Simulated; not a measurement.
According to PBE (plane waves, PAW), TaAs2 in the monoclinic phase (C2/m; Ta on 4i, As on 4i, As on 4i) relaxes to a = 9.435 Å, b = 3.420 Å, c = 7.838 Å, β = 119.7°. Its formation energy from the elements is -0.47 eV/atom, with no fitted shifts.

Electronic character: metallic (no gap).

The first step of the workflow began from a Materials Project structure, measured or hypothetical; the Crystallography Open Database copy checked does not list it. Whether it is the stable phase at ambient conditions was not checked. The cell was relaxed with PBE under the symmetry of its start; its stability against distortions is not shown here. No spin polarisation was allowed. The references are the lowest solids computed at this level, not always the standard phases. Scalar-relativistic: spin–orbit coupling is off unless named, which matters more the heavier the elements.

Potentials: the later of the program's two PAW sets.
